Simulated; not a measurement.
A relaxation computed with an electronic-structure code, from input to last step.

```yaml
crystal:
  lattice:
    - [4.9802629564, 0.0, 0.0]
    - [-2.4901314782, 4.3130342377, 0.0]
    - [0.0, 0.0, 4.2776582792]
  atoms:
    - { symbol: Cs, position: [0.0, 0.0, 0.0] }
    - { symbol: Au, position: [0.3333333333, 0.6666666667, 0.5] }
    - { symbol: Au, position: [0.6666666667, 0.3333333333, 0.5] }
basis:
  ecutwfc: 420
kpoints:
  mp_grid: { grid: [12, 12, 10] }
hamiltonian:
  xc: pbesol
scf:
  occupations: { method: gaussian, width: 0.1 }
output:
  forces: true
  stress: true
  eigenvalues: true
relax:
  adjacent_minimum: "off"
  f_tol: 0.01
  max_steps: 60
  cell: { stress_tol: 0.1 }
```

```bash
dft run input.yaml --threads 1 --pin off --max-ram 2560MiB --backend cpu --events-out ev --progress --plain --runs-dir out
```

All numbers below come from DFT PBEsol, scalar-relativistic, plane waves, PAW.

Of 10 frames 9 are shown, positions in Å and forces in eV/Å; the SCF threshold varies from step to step. Steps run on the plane waves of an earlier cell, with a Pulay correction in the pressure. The basis is chosen afresh for the last frame, the zero of the energies, and at times for earlier ones too; energy and pressure can step there, also at an unchanged geometry. Here that happened at step 7 (-4 meV/atom, 0.3 GPa); frames between the last choice of the basis and such a step carry an error that grows, as the cell changes, to that size.

```xyz
3
Lattice="4.9803 0.0000 0.0000 -2.4901 4.3130 0.0000 0.0000 0.0000 4.2777" Properties=species:S:1:pos:R:3:forces:R:3 pbc="T T T" step=1 free_energy_over_end_meV_per_atom=125.05 pressure_GPa=-1.74
Cs    0.0000    0.0000    0.0000    0.0000    0.0000    0.0000
Au    0.0000    2.8754    2.1388    0.0000    0.0000    0.0000
Au    2.4901    1.4377    2.1388    0.0000    0.0000    0.0000
3
Lattice="4.7941 0.0000 0.0000 -2.3971 4.1518 0.0000 0.0000 0.0000 4.4864" Properties=species:S:1:pos:R:3:forces:R:3 pbc="T T T" step=2 free_energy_over_end_meV_per_atom=58.28 pressure_GPa=0.19
Cs    0.0000    0.0000    0.0000    0.0000    0.0000    0.0000
Au    0.0000    2.7679    2.2432    0.0000    0.0000    0.0000
Au    2.3971    1.3839    2.2432    0.0000    0.0000    0.0000
3
Lattice="4.6948 0.0000 0.0000 -2.3474 4.0658 0.0000 0.0000 0.0000 4.6910" Properties=species:S:1:pos:R:3:forces:R:3 pbc="T T T" step=3 free_energy_over_end_meV_per_atom=26.48 pressure_GPa=1.02
Cs    0.0000    0.0000    0.0000    0.0000    0.0000    0.0000
Au    0.0000    2.7106    2.3455    0.0000    0.0000    0.0000
Au    2.3474    1.3553    2.3455    0.0000    0.0000    0.0000
3
Lattice="4.6800 0.0000 0.0000 -2.3400 4.0530 0.0000 0.0000 0.0000 4.9049" Properties=species:S:1:pos:R:3:forces:R:3 pbc="T T T" step=4 free_energy_over_end_meV_per_atom=9.45 pressure_GPa=0.03
Cs    0.0000    0.0000    0.0000    0.0000    0.0000    0.0000
Au    0.0000    2.7020    2.4524    0.0000    0.0000    0.0000
Au    2.3400    1.3510    2.4524    0.0000    0.0000    0.0000
3
Lattice="4.6308 0.0000 0.0000 -2.3154 4.0104 0.0000 0.0000 0.0000 5.0621" Properties=species:S:1:pos:R:3:forces:R:3 pbc="T T T" step=5 free_energy_over_end_meV_per_atom=6.50 pressure_GPa=0.08
Cs    0.0000    0.0000    0.0000    0.0000    0.0000    0.0000
Au    0.0000    2.6736    2.5311    0.0000    0.0000    0.0000
Au    2.3154    1.3368    2.5311    0.0000    0.0000    0.0000
3
Lattice="4.6444 0.0000 0.0000 -2.3222 4.0222 0.0000 0.0000 0.0000 5.0301" Properties=species:S:1:pos:R:3:forces:R:3 pbc="T T T" step=6 free_energy_over_end_meV_per_atom=6.15 pressure_GPa=0.00
Cs    0.0000    0.0000    0.0000    0.0000    0.0000    0.0000
Au    0.0000    2.6814    2.5151    0.0000    0.0000    0.0000
Au    2.3222    1.3407    2.5151    0.0000    0.0000    0.0000
3
Lattice="4.6444 0.0000 0.0000 -2.3222 4.0222 0.0000 0.0000 0.0000 5.0301" Properties=species:S:1:pos:R:3:forces:R:3 pbc="T T T" step=7 free_energy_over_end_meV_per_atom=1.81 pressure_GPa=0.29
Cs    0.0000    0.0000    0.0000    0.0000    0.0000    0.0000
Au    0.0000    2.6814    2.5151    0.0000    0.0000    0.0000
Au    2.3222    1.3407    2.5151    0.0000    0.0000    0.0000
3
Lattice="4.6386 0.0000 0.0000 -2.3193 4.0171 0.0000 0.0000 0.0000 5.1038" Properties=species:S:1:pos:R:3:forces:R:3 pbc="T T T" step=8 free_energy_over_end_meV_per_atom=0.31 pressure_GPa=0.07
Cs    0.0000    0.0000    0.0000    0.0000    0.0000    0.0000
Au    0.0000    2.6781    2.5519    0.0000    0.0000    0.0000
Au    2.3193    1.3390    2.5519    0.0000    0.0000    0.0000
3
Lattice="4.6305 0.0000 0.0000 -2.3152 4.0101 0.0000 0.0000 0.0000 5.1525" Properties=species:S:1:pos:R:3:forces:R:3 pbc="T T T" step=10 free_energy_over_end_meV_per_atom=0.00 pressure_GPa=0.02
Cs    0.0000    0.0000    0.0000    0.0000    0.0000    0.0000
Au    0.0000    2.6734    2.5762    0.0000    0.0000    0.0000
Au    2.3152    1.3367    2.5762    0.0000    0.0000    0.0000
```

The run took 3.2 min on 1 thread of Arm Neoverse V1, on a shared host, peak memory 0.53 GiB.

Spin–orbit coupling is left out, which can shift energies with elements as heavy as these.